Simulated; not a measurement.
# fluorite-structured RaBr2

The computed numbers are results of PBE, scalar-relativistic (no spin polarisation) in a plane-wave PAW code at 600 eV, Γ-centred 6×6×6 mesh, 0.05 eV Gaussian smearing; PAW files: the program's generated set soft_2.

```
CELL_PARAMETERS angstrom
0.00000 3.97294 3.97294
3.97294 0.00000 3.97294
3.97294 3.97294 0.00000
ATOMIC_POSITIONS crystal
Ra 0.00000 0.00000 0.00000
Br 0.25000 0.25000 0.25000
Br 0.75000 0.75000 0.75000
```

The start was a prototype's sites filled with these elements, not a measured cell.

Cell and atoms are those of this level's equilibrium.

Path: Γ–X–U | K–Γ–L–W–X, with Γ = (0.000, 0.000, 0.000), X = (0.500, 0.000, 0.500), U = (0.625, 0.250, 0.625), K = (0.375, 0.375, 0.750), L = (0.500, 0.500, 0.500), W = (0.500, 0.250, 0.750) in reciprocal vectors of the calculation's cell.

Problem. Is it a metal or an insulator, and if it has a gap, where are the band edges on this path?

Solution. An insulator with a gap of 4.24 eV on the path, the valence band topping at X and the conduction band bottoming at Γ; the smallest direct gap is 4.37 eV.

Bands as a text map, energy in eV from the Fermi level (dashes), each leg drawn with the same width:
```
  2.86 |      *****         *     *                  ***
  2.57 |  *                  *                          
  2.29 | *                    * **                      
  2.00 |*                      *                        
  1.71 |                                                
  1.43 |                                                
  1.14 |                                                
  0.86 |                                                
  0.57 |                                                
  0.29 |                                                
  0.00 |------------------------------------------------
 -0.29 |                                                
 -0.57 |                                                
 -0.86 |                                                
 -1.14 |                                                
 -1.43 |                                                
 -1.71 |                                                
 -2.00 |       *****                                ****
 -2.29 |***************************        *************
 -2.57 |     *    ******** ***    **********     ****   
 -2.86 |  * *           *** *      ***************      
 -3.14 |   *  *********** **        ********      ******
 -3.43 |  ****        *******     ****   ***********    
 -3.71 |***  *           *  *******        **           
 -4.00 |      ***********                    ***********
 -4.29 |                                                
 -4.57 |                                                
 -4.86 |                                                
        Γ      X      UK       Γ       L       W       X
```

Formal charges Ra²⁺, Br⁻ balance and leave closed shells on every ion, so a band insulator is expected, and the gap is 4.24 eV.

Within 0.6 eV of the edges the projected states are 99 % Br 4p at the top of the valence band and 77 % Ra 7s at the bottom of the conduction band. The lowest excitation takes an electron from Br back to Ra, as in ionic insulators.

It took about 30 core-seconds on a shared host.

Semilocal functionals underestimate band gaps, commonly by a third or more. For elements this heavy, spin–orbit coupling would shift levels and gaps; it isn't included here.
